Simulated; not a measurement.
Mg2Ge:
```yaml
crystal:
  lattice:
    - [0.00000, 3.18347, 3.18347]
    - [3.18347, 0.00000, 3.18347]
    - [3.18347, 3.18347, 0.00000]
  atoms:
    - { symbol: Ge, position: [0.00000, 0.00000, 0.00000] }
    - { symbol: Mg, position: [0.25000, 0.25000, 0.25000] }
    - { symbol: Mg, position: [0.75000, 0.75000, 0.75000] }
```

Relaxed with r²SCAN.

Give the Bader charges and basin volumes of the independent atoms, the unnamed program at the r²SCAN level (PAW).



```json
[
 {"atom": "Ge1", "Bader charge (e)": "-3.10", "Bader volume (Å³)": "50.0"},
 {"atom": "Mg2", "Bader charge (e)": "+1.55", "Bader volume (Å³)": "7.3"}
]
```

Space group Fm-3m (anti-fluorite). Symmetry was held in the r²SCAN relaxation.

Potentials: the later of the program's two PAW sets.
